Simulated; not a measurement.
**Calculated field gradients at the nuclei for MoS₂**

The cell is a COD entry, its atoms then relaxed with PBE in this cell.

Space group P6_3/mmc (No. 194); a = 3.1690, c = 12.3240 Å, γ = 120.00°.

| site | Wyckoff | site symmetry | x | y | z |
| --- | --- | --- | --- | --- | --- |
| Mo | 2c | -6m2 | 0.3333 | 0.6667 | 0.2500 |
| S | 4f | 3m. | 0.3333 | 0.6667 | 0.6233 |

One atom of each set is listed.

All values are calculated (DFT, r2SCAN, plane waves and PAW, scalar-relativistic, collinear spin, 500 eV cutoff, Γ-centred 11×11×3 k-points, Fermi–Dirac smearing 0.02 eV), not measured. Start moments as typed (μB): 2 on each Mo, none on the rest.

C_Q = eQV_zz/h, which is 24.18 MHz for Q = 1 b and V_zz = 10²¹ V/m²; η = (V_xx − V_yy)/V_zz. ν_Q = 3|C_Q|/[2I(2I − 1)].

97Mo: I = 5/2, Q = 255.0 mb; 33S: I = 3/2, Q = -69.40 mb. Q values from Pyykkö, Mol. Phys. 116, 1328 (2018).

```
site  atoms     first shell  C_Q (MHz)     η  ν_Q (MHz)
  Mo      2   6 S at 2.41 Å      -47.5  0.00       7.13
   S      4  3 Mo at 2.41 Å       9.03  0.00       4.52
```

An axis of threefold or higher order runs through Mo and S, so V_zz lies along it and η is zero.

The program didn't check the stability of this electronic state in full, so a lower one may lie near. Without spin–orbit coupling (the program notes it for Mo) the gradients can shift by some per cent, and by up to a factor of two, as the program warns. The start moments die out, and the run ends without spin.

The run behind this (6 atoms in its input) took 9.4 s on 4 threads of Intel Xeon 6975P-C (Granite Rapids), with a peak memory of 0.89 GiB. Command: `dft run input.yaml --threads 4 --pin off --max-ram 8192MiB --backend cpu --events-out ev --progress --plain --runs-dir out`. The host was shared with other jobs. The program was a development build.
